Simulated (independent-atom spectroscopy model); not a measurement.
Calculated for a thin film: kinematic factor at the mean atomic weight, Rutherford cross section in the laboratory frame with L'Ecuyer screening, area = atoms × cross section. Energy loss, isotope splitting and nuclear resonances are left out, resolution is ideal, and atoms about as light as the ion give no peak. Conditions: 1 MeV ⁴He ions, scattering angle 170°.

Question: Which composition gives this spectrum?

```tsv
energy (keV)	relative intensity
73	0.082
362	18.3
748	100.0
```

In this model the signal per atom, relative to the largest, is 0.00659 for the peak at 73, 0.0916 for the peak at 362, 1.00 for the peak at 748.

A. Li₈MnO₆
B. LiMn₈O₁₆
C. LiMn₂O₃
D. Li₂MnO₂

Answer: B. Assignments: 73 Li, 362 O, 748 Mn. Intensity over signal per atom gives Li 0.082/0.00659 ≈ 12, O 18.3/0.0916 ≈ 200, Mn 100.0/1.00 ≈ 100, in the ratio 1 : 16 : 8.
